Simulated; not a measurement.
**How far is this ZnPbF₄ from the hull?**

All numbers below come from DFT PBE, scalar-relativistic, plane waves, PAW. Settings: cutoff 420 eV, Γ-centred meshes spaced at most about 0.3 Å⁻¹ (2π included), Gaussian smearing. No spin polarisation.

Formation energies are uncorrected and refer to the elements' standard structures at the same level (F₂ as a molecule).

Temperature and zero-point effects are left out. Spin–orbit coupling, which can matter for Pb, is left out.

The competitors are the elements and 7 reference phases of this chemical system (from databases or known types: PbF2, PbF3, PbF4, Zn2Pb, ZnF2, ZnPb2F6, ZnPbF6), relaxed at the same level; other known phases may be missing.

The candidate was reached from: ordered mixture on the cation sites of fluorite.

```
CELL_PARAMETERS angstrom
3.84027 0.00000 0.00000
0.00000 3.84027 0.00000
0.00000 0.00000 5.77186
ATOMIC_POSITIONS crystal
Zn 0.50000 0.50000 0.50000
Pb 0.00000 0.00000 0.00000
F 0.50000 0.00000 0.28403
F 0.00000 0.50000 0.71597
F 0.50000 0.00000 0.71597
F 0.00000 0.50000 0.28403
```

The lowest competing mixture at this composition:

| phase | space group | source | share of atoms | ΔE_f (eV/atom) |
| --- | --- | --- | --- | --- |
| PbF2 | Fm-3m (No. 225) | Materials Project | 0.5000 | -2.371 |
| ZnF2 | P4_2/mnm (No. 136) | Materials Project | 0.5000 | -2.293 |

Q: What are the hull's energy here, the candidate's formation energy and its margin?

A: The hull lies at -2.332 eV/atom, the weighted sum of the last column. The candidate has -2.170 eV/atom, which is 162 meV/atom above it. The candidate matches no cell in the subsets of the Crystallography Open Database and the Materials Project at hand. It is metastable at best. Whether it is a true minimum wasn't tested by phonons.
